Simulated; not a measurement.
With HSE06 (plane waves, PAW), ZrO2 in the tetragonal phase (P4_2/nmc; Zr on 2a, O on 4d) relaxes to a = 3.588 Å, c = 5.201 Å.

The Kohn–Sham gap is 5.74 eV (indirect). The valence maximum lies on the M–Γ line, 55 % of the way from M and the conduction minimum at Γ. Gap from HSE06 with spin–orbit coupling: 5.74 eV (at the special points and the edges found without it).

An equation-of-state fit gives a bulk modulus of 1780 kbar. Bader charges are Zr +2.75, O -1.37 e.

This is a known high-temperature phase of the composition, computed here at zero pressure and temperature. The HSE06 relaxation kept the symmetry of its start; its stability against distortions is not shown here. No spin polarisation was allowed. The hybrid was solved on a coarse mesh, the path and, where they were found, the r²SCAN edge points; its band edges are the extreme levels among these. Spin–orbit coupling is left out wherever it is not named.

Potentials: the earlier of the program's two PAW sets. The files were generated under PBE; for other functionals the program regenerates the frozen cores, and for LDA and PBEsol the local potential too.
